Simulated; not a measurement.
MgSc₃N:
```
CELL_PARAMETERS angstrom
      4.52205     0.00000     0.00000
      0.00000     4.52205     0.00000
      0.00000     0.00000     4.52205
ATOMIC_POSITIONS crystal
  Mg 0.00000 0.00000 0.00000
  Sc 0.00000 0.50000 0.50000
  Sc 0.50000 0.00000 0.50000
  Sc 0.50000 0.50000 0.00000
  N  0.50000 0.50000 0.50000
```

Relaxed with PBE. Special points in fractions of this cell's reciprocal vectors: Γ (0.000, 0.000, 0.000); X (0.000, 0.500, 0.000); M (0.500, 0.500, 0.000); R (0.500, 0.500, 0.500).

Task: List the band energies nearest the Fermi level at these points for the unnamed program at the PBE level (PAW).

Result: In eV from the Fermi level; about four levels below and three above (degenerate sets whole), none deeper than 8.9 eV; points with the same levels are listed once.

| k | below | above |
|---|---|---|
| Γ | -0.60 -0.60 -0.20 -0.20 -0.20 | 2.46 2.46 2.46 |
| X | -2.68 -2.37 -0.04 -0.04 | 0.22 0.52 1.70 |
| M | -3.32 -2.44 -1.09 -1.09 | 0.03 1.19 1.19 |
| R | -2.49 -0.07 -0.07 -0.07 | 0.81 0.81 0.81 |

Space group Pm-3m (anti-perovskite). The start of the workflow was typed in or built on a structure type; neither database checked (COD, Materials Project) lists it. Its standing as an ambient phase is unchecked. Symmetry was held in the PBE relaxation; whether a distortion lowers the energy is not shown. No spin polarisation was allowed. The volume moved by 18 % from the start of the relaxation.

Potentials: the earlier of the program's two PAW sets.
